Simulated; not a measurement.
hypothetical WGe2 (fluorite type, space group Fm-3m)

```
WGe2
1.0
    0.00000     3.06316     3.06316
    3.06316     0.00000     3.06316
    3.06316     3.06316     0.00000
W Ge
1 2
Cartesian
  0.00000   0.00000   0.00000
  1.53158   1.53158   1.53158
  4.59474   4.59474   4.59474
```

The slice is a {100} plane (indices of the conventional cell) through the point (0.000, 0.000, 0.000) (fractional), spanned by u = [100] and v = [0 1 -1] in vectors of this cell: u (4.33 Å) and v (4.33 Å, at 90° to u). It covers one period; positions are fractions (u, v).

Level of theory: PBE (plane waves to 420 eV, PAW, scalar-relativistic). k mesh 13×13×13. These are valence fields of a PAW run, semicore shells included where kept as valence: close to a nucleus they are smooth pseudo fields. Spin-orbit coupling is left out, though W is heavy. WGe2 is run without spin polarisation. WGe2 was placed on the fluorite prototype; in this space group it isn't among the measured cells at hand, so it is a hypothetical phase, unless it forms under other conditions. WGe2 was relaxed with its symmetry unable to fall.

Three fields on this plane, each scaled to ten steps between its own extremes (0 low, 9 high; the total valence density on a logarithmic scale, the potential cut 8 eV below its top; x marks points blanked near nuclei; v = 0 in the bottom row):

Map A
```
|xxxxx02566666520xxxx|
|xxxxx03667776630xxxx|
|xxxx0156777776510xxx|
|xxx004678888876400xx|
|00014678888888764100|
|22356789999999876532|
|55667899999999987665|
|66678899999999988766|
|66778899999999988776|
|66778899999999988776|
|66778899999999988776|
|66678899999999988766|
|55667899999999987665|
|22356789999999876532|
|00014678888888764100|
|xxx004678888876400xx|
|xxxx0156777776510xxx|
|xxxxx03667776630xxxx|
|xxxxx02566666520xxxx|
|xxxxx02566666520xxxx|
```

Map B
```
|xxxxx98777777789xxxx|
|xxxxx97776667779xxxx|
|xxxx9876666666789xxx|
|xxx987655555556789xx|
|99987654444444567899|
|88776543333333456778|
|77765433221223345677|
|77765432110112345677|
|77665432100012345667|
|77665431000001345667|
|77665432100012345667|
|77765432110112345677|
|77765433221223345677|
|88776543333333456778|
|99987654444444567899|
|xxx987655555556789xx|
|xxxx9876666666789xxx|
|xxxxx97776667779xxxx|
|xxxxx98777777789xxxx|
|xxxxx98777777789xxxx|
```

Map C
```
|xxxxx56899999865xxxx|
|xxxxx46888888864xxxx|
|xxxx4467766677644xxx|
|xxx434555545555434xx|
|55444444333334444445|
|66665432211122345666|
|98875421100011245788|
|99875321000001235789|
|99865310000000135689|
|99864310000000134689|
|99865310000000135689|
|99875321000001235789|
|98875421100011245788|
|66665432211122345666|
|55444444333334444445|
|xxx434555545555434xx|
|xxxx4467766677644xxx|
|xxxxx46888888864xxxx|
|xxxxx56899999865xxxx|
|xxxxx56999999965xxxx|
```

### Question
Assign the maps to these fields: electron localisation function (ELF); valence electron density; electrostatic potential energy of an electron, from the cell's mean.

### Answer
A is the electrostatic potential energy of an electron, from the cell's mean; B is the valence electron density; C is the electron localisation function (ELF).
